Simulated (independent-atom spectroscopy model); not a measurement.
Model calculation of the refractive index n = 1 − δ + i β from Henke atomic scattering factors, independent atoms; the tables cover 30 eV to 30 keV.

The intended calculation: LuSiRu, density 9.909 g/cm³, photon energy 524.9 eV.

Problem. The run returned δ = 3.591e-04 and β = 2.392e-04. What was wrong with the input?

Solution. The density was typed ten times too small, and δ and β scale with it. The sound input gives δ = 3.591e-03 and β = 2.392e-03. The typed input was:

```yaml
formula: LuSiRu
density: 0.9909   # g/cm3
photon_energy: 524.9   # eV
```
